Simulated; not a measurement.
Input file for the program:

Input:
```yaml
crystal:
  lattice:
    - [6.8717092591, 1.8659580503, 0.0]
    - [-6.8717092591, 1.8659580503, 0.0]
    - [-0.772982019, 0.0, 9.5054002143]
  atoms:
    - { symbol: As, position: [0.3843023381, 0.6156976619, 0.568617704] }
    - { symbol: As, position: [0.6156976619, 0.3843023381, 0.431382296] }
    - { symbol: As, position: [0.7948952578, 0.2051047422, 0.8625081342] }
    - { symbol: As, position: [0.2051047422, 0.7948952578, 0.1374918658] }
    - { symbol: Se, position: [0.9658182091, 0.0341817909, 0.7109677648] }
    - { symbol: Se, position: [0.0341817909, 0.9658182091, 0.2890322352] }
    - { symbol: Se, position: [0.2277382158, 0.7722617842, 0.6662803212] }
    - { symbol: Se, position: [0.7722617842, 0.2277382158, 0.3337196788] }
    - { symbol: Se, position: [0.6318103667, 0.3681896333, 0.9663035565] }
    - { symbol: Se, position: [0.3681896333, 0.6318103667, 0.0336964435] }
kpoints:
  mp_grid: { grid: [8, 8, 3] }
  band_path:
    path:
      - [[0.0, 0.0, 0.0], [0.2685556742, 0.2685556742, 0.0]]  # Γ-C
      - [[-0.2685556742, 0.7314443258, 0.0], [-0.5, 0.5, 0.0], [0.0, 0.0, 0.0], [-0.5, 0.5, 0.5], [-0.2663882818, 0.7336117182, 0.5]]  # C_2-Y_2-Γ-M_2-D
      - [[0.2663882818, 0.2663882818, 0.5], [0.0, 0.0, 0.5], [0.0, 0.0, 0.0]]  # D_2-A-Γ
      - [[0.0, 0.5, 0.5], [0.0, 0.0, 0.0], [0.0, 0.5, 0.0]]  # L_2-Γ-V_2
      - [VBM, CBM]
    npoints: 12
hamiltonian:
  xc: r2scan
  dispersion: d4
  pseudopotentials: { kind: paw }
scf:
  n_extra_bands: 20
  convergence: { dr2_threshold: 0.0000000001 }
  occupations: { method: fixed }
checkpoint: { write: static.run }
output:
  forces: true
  stress: true
  eigenvalues: true
  cutoff_correction: 700 eV
  dos:
    e_range: [-15.0, 12.0]
    de: 0.05
    nscf_kmesh: { grid: [12, 12, 5] }
    projected: { site_lists: { cell: [As, Se] } }
```

Output (shortened):

```
Pseudopotential: As, paw, valence charge 15
Pseudopotential: Se, paw, valence charge 16
Functional definition: r2SCAN
Crystal: 10 atoms, lattice volume = 243.763 Å³
Basis set: ecut = 500 eV, 6153 PW (Γ), exchange–correlation on 216×216×288 points (64 copies of the dense FFT grid, shifted against one another)
Bands: 98, of which v1, the nominal top of the filled ones, is band 78 counted from 1 (77 counted from 0)
Symmetry: 4 space group operations
Space group: C2/m (ITA 12), of the structure as read, at distance tolerance 6.2e-5 Å
k-points: 57 of 192
SCF iter   1: F=—  HF=-52329.523810 eV  |F-HF|=—  |Δ(HF+E_count)|=         —  Δρ=3.77e-3  dr2=5.01e-2  dr2_τ=1.95e-2  ethr=1.77e-3  ⟨swp⟩=4.9  Hψ=17111  notcnv=0  defer=995
preconditioner: auto → Resta (q_TF=auto, 2.533 Å⁻¹)
SCF iter   2: F=—  HF=-52329.569533 eV  |F-HF|=—  |Δ(HF+E_count)|=   4.57e-2  Δρ=1.95e-3  dr2=8.35e-3  dr2_τ=2.68e-4  ethr=3.21e-5  ⟨swp⟩=2.0  Hψ=11004  notcnv=0  defer=1023
SCF iter   3: F=—  HF=-52329.570962 eV  |F-HF|=—  |Δ(HF+E_count)|=   1.43e-3  Δρ=8.20e-4  dr2=1.34e-3  dr2_τ=2.41e-5  ethr=5.35e-6  ⟨swp⟩=2.0  Hψ=6047  notcnv=0  defer=1025
SCF iter   4: F=—  HF=-52329.571518 eV  |F-HF|=—  |Δ(HF+E_count)|=   5.56e-4  Δρ=1.96e-4  dr2=1.99e-4  dr2_τ=3.69e-6  ethr=8.62e-7  ⟨swp⟩=2.0  Hψ=6469  notcnv=0  defer=1026
SCF iter   5: F=—  HF=-52329.571532 eV  |F-HF|=—  |Δ(HF+E_count)|=   1.44e-5  Δρ=7.97e-5  dr2=4.48e-5  dr2_τ=1.06e-6  ethr=1.28e-7  ⟨swp⟩=2.8  Hψ=8184  notcnv=0  defer=802
SCF iter   6: F=—  HF=-52329.571529 eV  |F-HF|=—  |Δ(HF+E_count)|=   2.76e-6  Δρ=2.89e-5  dr2=2.19e-6  dr2_τ=4.90e-8  ethr=2.87e-8  ⟨swp⟩=2.1  Hψ=5986  notcnv=0  defer=802
SCF iter   7: F=—  HF=-52329.571556 eV  |F-HF|=—  |Δ(HF+E_count)|=   2.70e-5  Δρ=8.51e-6  dr2=2.03e-7  dr2_τ=5.96e-9  ethr=1.40e-9  ⟨swp⟩=2.0  Hψ=6950  notcnv=0  defer=802
SCF iter   8: F=—  HF=-52329.571556 eV  |F-HF|=—  |Δ(HF+E_count)|=   4.09e-9  Δρ=3.38e-6  dr2=2.67e-8  dr2_τ=7.80e-10  ethr=1.30e-10  ⟨swp⟩=2.0  Hψ=6950  notcnv=0  defer=802
SCF iter  11: F=-52329.571556 eV  HF=-52329.571556 eV  |F-HF|=0.00e0  |Δ(HF+E_count)|=  1.16e-10  Δρ=1.17e-7  dr2=4.59e-11  dr2_τ=7.64e-13  ethr=1.00e-12  ⟨swp⟩=12.1  Hψ=29992  notcnv=0
SCF 1 converged in 11 iterations: F = -52329.571556 eV  dr2 = 4.59e-11
NSCF: frozen V_eff on 68 k-points
NSCF: frozen V_eff on 68 k-points
NSCF: frozen V_eff on 68 k-points
NSCF: frozen V_eff on 68 k-points
NSCF: frozen V_eff on 68 k-points
NSCF: frozen V_eff on 23 k-points
NSCF: frozen V_eff on 8 k-points
NSCF: frozen V_eff on 68 k-points
NSCF: frozen V_eff on 34 k-points
NSCF: frozen V_eff on 41 k-points
NSCF: frozen V_eff on 28 k-points
NSCF: frozen V_eff on 21 k-points
NSCF: frozen V_eff on 24 k-points
NSCF: frozen V_eff on 26 k-points
NSCF: frozen V_eff on 9 k-points
NSCF: frozen V_eff on 24 k-points
NSCF: frozen V_eff on 12 k-points
NSCF: frozen V_eff on 2 k-points
NSCF: frozen V_eff on 125 k-points
NSCF: frozen V_eff on 199 k-points
SCF converged after 11 iterations
Free energy (F): -52329.571556 eV
Harris-Foulkes:  -52329.571556 eV  (|F-HF|=0.00e0)
Internal energy: -52329.571556 eV  (E = F + TS)
E sigma→0 (E₀):  -52329.571556 eV
Estimated correction to a cutoff of 700 eV: -0.004219 eV
Fermi energy:    8.103179 eV
--- Per-component energies (eV) ---
  E_band       = -3481.651304
  E_kinetic    = 1114.299716
  E_local      = -22584.312560  (includes V_loc(G=0)·N_el)
  E_nonlocal   = -6249.710777
  E_hartree    = 11515.999199
  E_xc         = -883.507026
  E_vxc        = -969.477528  (∫ρ·V_xc dr)
  E_paw        = -18937.828816  (= ΣΔE_a)
  E_vpaw       = 2125.858781  (= ΣTr[D̂ρ^β])
  E_aug_tail   = -0.001271  (compensation charges beyond the density's cutoff)
  E_vtau       = 49.693401  (kinetic-family band-sum trace: ∫τ·v_τ [+ j·A + Jᵃ·Aᵃ] dr)
  E_ewald      = -16286.676819
  E_disp       = -1.414949  (pairwise vdW)
  E_core_change = -16.418253  (= ΣΔE_core)
  E_smearing   =  0.000000  (= −TS)
  E_closure    = 0.000000  (closes the sum)
  Σ components = -52329.571556   (vs F -52329.571556, Δ=0.00e0)
  [band-id]    e_kinetic+e_local+e_nonlocal+2·e_hartree+e_vxc+e_vpaw+e_augmentation_tail+e_vtau = -3481.651842   (vs E_band -3481.651304, Δ=-5.38e-4)
--- Forces (eV/Å), atoms counted from 1 ---
  atom   1  As     0.00127282     0.00000000     0.00144470
  atom   2  As    -0.00127282     0.00000000    -0.00144470
  atom   3  As    -0.00072623     0.00000000     0.00057648
  atom   4  As     0.00072623     0.00000000    -0.00057648
  atom   5  Se     0.00012730     0.00000000    -0.00188858
  atom   6  Se    -0.00012730     0.00000000     0.00188858
  atom   7  Se    -0.00052682     0.00000000    -0.00043982
  atom   8  Se     0.00052682     0.00000000     0.00043982
  atom   9  Se     0.00178659     0.00000000    -0.00135160
  atom  10  Se    -0.00178659     0.00000000     0.00135160
  max |Σ_I F_I| component: 0.00e0 eV/Å
--- Stress (GPa, compression-positive) ---
        0.000965       0.000000      -0.003375
        0.000000      -0.003996       0.000000
       -0.003376       0.000000       0.001100
  P = ⅓ Tr σ = -0.0006 GPa (-0.006 kbar)
--- Band table (eV; the first three rows and the last of 57) ---
  k-point 0: bands = ["-40.5680", "-40.5680", "-40.5657", "-40.5657", "-40.4656", "-40.4656", "-40.4310", "-40.4310", "-40.4104", "-40.4103", "-40.3597", "-40.3596", "-40.3343", "-40.3340", "-40.3235", "-40.3233", "-40.3137", "-40.3134", "-40.3075", …
  k-point 1: bands = ["-40.5680", "-40.5680", "-40.5657", "-40.5657", "-40.4656", "-40.4656", "-40.4310", "-40.4310", "-40.4104", "-40.4103", "-40.3597", "-40.3596", "-40.3343", "-40.3340", "-40.3235", "-40.3233", "-40.3137", "-40.3134", "-40.3075", …
  k-point 2: bands = ["-40.5680", "-40.5680", "-40.5656", "-40.5656", "-40.4656", "-40.4656", "-40.4310", "-40.4310", "-40.4103", "-40.4103", "-40.3597", "-40.3596", "-40.3343", "-40.3340", "-40.3235", "-40.3232", "-40.3137", "-40.3134", "-40.3075", …
  k-point 56: bands = ["-40.5680", "-40.5680", "-40.5657", "-40.5657", "-40.4656", "-40.4656", "-40.4310", "-40.4310", "-40.4104", "-40.4103", "-40.3597", "-40.3596", "-40.3343", "-40.3340", "-40.3236", "-40.3232", "-40.3138", "-40.3133", "-40.3076", …
```

Cost: very roughly 19 core-minutes on shared cores.

The first step of the workflow began from a Materials Project structure, measured or hypothetical; the Crystallography Open Database files this formula in space group No. 12, but the cells were not matched. Whether it is the stable phase at ambient conditions was not checked. The cell was relaxed with r²SCAN+D4 under the symmetry of its start; whether a distortion lowers the energy is not shown. Spin–orbit coupling is left out wherever it is not named.

Potentials: the later of the program's two PAW sets.

The program is a plane-wave DFT code.
